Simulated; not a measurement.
Mg2CdS: competing structures

These are results of DFT PBE, scalar-relativistic, plane waves, PAW, not measurements. All cells share a 420 eV cutoff and Γ-centred k meshes spaced at most about 0.3 Å⁻¹ (about 0.25 or finer for metals, 2π included). No spin polarisation.

The zero of energy is the elements' standard structures at the same level; no fitted shifts are applied.

Temperature and zero-point effects are left out. The comparison covers the computed candidates alone. The reference form of S is held partly by dispersion forces, which this level lacks.

Invented guesses were relaxed alike, and ends that match in structure were merged. ΔE counts from the first row. Coordination counts Cd or Mg atoms around S (for each partner element, those within 1.25 times its shortest distance or 1.15 times the sum of covalent radii, where it is the nearest in units of that sum or under 1.3; a plus sign parts groups by distance over the sum of covalent radii; the shortest distance is added where it exceeds 1.18 times the sum of covalent radii). The ends were matched against large subsets of the Crystallography Open Database and the Materials Project, so a missing match doesn't prove that a structure is unreported.

```
#           reached from  type and space group  atoms  Å³/atom       coordination  ΔE (meV/atom)  gap on mesh (eV)  in databases
1  PrGdZn2 type (P4/mmm)      P4/mmm (No. 123)      4     19.9                S 8              0              0.00      no match
2  TmIn2Sn type (P4/mmm)      P4/mmm (No. 123)      4     20.3     S 8 from 3.0 Å            184              0.00      no match
3            random cell      I4/mmm (No. 139)      4     21.2  S 10+4 from 3.0 Å            304              0.00      no match
4      SrCN2 type (R-3m)        R-3m (No. 166)      4     33.3                S 2            362              0.00      no match
5            random cell      P6/mmm (No. 191)      4     24.1                S 2            578              0.00      no match
6   NaLi2N type (P6/mmm)      P6/mmm (No. 191)      4     29.4                S 8            701              0.00      no match
```

The lowest: Space group P4/mmm (No. 123), tetragonal, a = 3.271 Å, c = 7.450 Å. Mg has 4 S at 2.78 Å, 5 Mg at 3.09–3.27 Å and 4 Cd at 3.18 Å; Cd is surrounded by 8 Mg at 3.18 Å, 4 Cd at 3.27 Å and 2 S at 3.73 Å; S is surrounded by 8 Mg at 2.78 Å, 4 S at 3.27 Å and 2 Cd at 3.73 Å. Its energy over the elements is −0.44 eV/atom. It lies below the elements, which doesn't yet make it stable against other compounds or structures. An observed structure of this formula, if there is one, may be missing.

Space group P4/mmm (No. 123). a = 3.271 Å, b = 3.271 Å, c = 7.450 Å, α = 90.00°, β = 90.00°, γ = 90.00°
```csv
atom,site,symmetry,x,y,z
Mg,2h,4mm,0.5000,0.5000,0.2928
Cd,1a,4/mmm,0.0000,0.0000,0.0000
S,1b,4/mmm,0.0000,0.0000,0.5000
```

The second: Space group P4/mmm (No. 123), tetragonal, a = 4.793 Å, c = 3.541 Å. Around Mg lie 4 Cd at 2.98 Å, 4 S at 2.98 Å and 6 Mg at 3.39–3.54 Å; Cd has 8 Mg at 2.98 Å, 4 S at 3.39 Å and 2 Cd at 3.54 Å; S has 8 Mg at 2.98 Å, 4 Cd at 3.39 Å and 2 S at 3.54 Å. Counting Cd or Mg atoms around S, the first has S 8 and the second has S 8 from 3.0 Å. Cells relaxed within their symmetry can be saddle points.

```yaml
crystal:
  lattice:
    - [4.79298, 0.00000, 0.00000]
    - [0.00000, 4.79298, 0.00000]
    - [0.00000, 0.00000, 3.54128]
  atoms:
    - { symbol: Mg, position: [0.50000, 0.00000, 0.50000] }
    - { symbol: Mg, position: [0.00000, 0.50000, 0.50000] }
    - { symbol: Cd, position: [0.00000, 0.00000, 0.00000] }
    - { symbol: S, position: [0.50000, 0.50000, 0.00000] }
```

Some candidate types were left out of the draw beforehand, so a known form may be missing.
